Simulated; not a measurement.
Ca2BeN2 in space group I4/mmm (No. 139; Ca on 4e, Be on 2a, N on 4e) under volume change, plane-wave PAW r²SCAN, shape and atoms relaxed at each volume.

| V (Å³/atom) | E − E(relaxed) (meV/atom) | P (GPa) | gap on the k-mesh (eV) |
|---|---|---|---|
| 13.153 | 39.7 | 10.60 | 1.60 |
| 13.587 | 16.7 | 6.51 | 1.56 |
| 14.020 | 4.0 | 3.00 | 1.51 |
| 14.454 | 0.0 | 0.00 | 1.46 |
| 14.888 | 3.6 | -2.57 | 1.41 |
| 15.321 | 13.6 | -4.75 | 1.37 |
| 15.755 | 29.0 | -6.60 | 1.32 |

### Question
What does a third-order Birch–Murnaghan fit give for V₀, B₀ and B′?

### Answer
V₀ = 14.45 Å³/atom, B₀ = 92.1 GPa, B′ = 4.2.

### Question
How does the gap respond to pressure near equilibrium?

### Answer
dE_g/d ln V ≈ -1.6 eV, so dE_g/dP = −(dE_g/d ln V)/B₀ ≈ 17 meV/GPa (for the gap sampled on this mesh).

The start of the workflow was typed in or built on a structure type; neither database checked (COD, Materials Project) lists it. Whether it is the stable phase at ambient conditions was not checked. The r²SCAN relaxation kept the symmetry of its start; its stability against distortions is not shown here.

Potentials: the earlier of the program's two PAW sets. The files were generated under PBE; for other functionals the program regenerates the frozen cores, and for LDA and PBEsol the local potential too.
